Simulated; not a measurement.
A starting guess for Co2Si:

```yaml
crystal:
  lattice:
    - [3.44977, 0.00000, 0.00000]
    - [0.00000, 3.44977, 0.00000]
    - [0.00000, 0.00000, 5.26382]
  atoms:
    - { symbol: Co, position: [0.00000, 0.00000, 0.00000] }
    - { symbol: Co, position: [0.50000, 0.50000, 0.00000] }
    - { symbol: Co, position: [0.50000, 0.00000, 0.27000] }
    - { symbol: Co, position: [0.00000, 0.50000, 0.73000] }
    - { symbol: Si, position: [0.50000, 0.00000, 0.70000] }
    - { symbol: Si, position: [0.00000, 0.50000, 0.30000] }
```

Spin-polarised; directions of the starting spins, atom by atom: ↑ ↑ ↑ ↑ 0 0.

Task: What pressure and largest force component does PBE (plane waves, PAW) find here?

Result: 33.0 GPa and 4.05 eV/Å.

Task: Cell and atoms are relaxed under the start's symmetry. What changes?

Result: The volume grows by 9.7 % and the energy changes by -330 meV/atom; space group P4/nmm. Structure at the end of this first relaxation, on a coarse k-mesh:
```yaml
crystal:
  lattice:
    - [3.45890, 0.00000, 0.00000]
    - [0.00000, 3.45890, 0.00000]
    - [0.00000, 0.00000, 5.74152]
  atoms:
    - { symbol: Co, position: [0.00000, 0.00000, 0.00000] }
    - { symbol: Co, position: [0.50000, 0.50000, 0.00000] }
    - { symbol: Co, position: [0.50000, 0.00000, 0.34290] }
    - { symbol: Co, position: [0.00000, 0.50000, 0.65710] }
    - { symbol: Si, position: [0.50000, 0.00000, 0.73499] }
    - { symbol: Si, position: [0.00000, 0.50000, 0.26501] }
```

A made-up cell: these elements were put on the sites of a structure type; neither database checked (COD, Materials Project) lists it. COD files the formula under space group No. 62. Its standing as an ambient phase is unchecked. The PBE relaxation kept the symmetry of its start; its stability against distortions is not shown here. The runs shown start from the spins given; the last run of the workflow is ferromagnetic, which is not a proven ground state.

Potentials: the later of the program's two PAW sets.
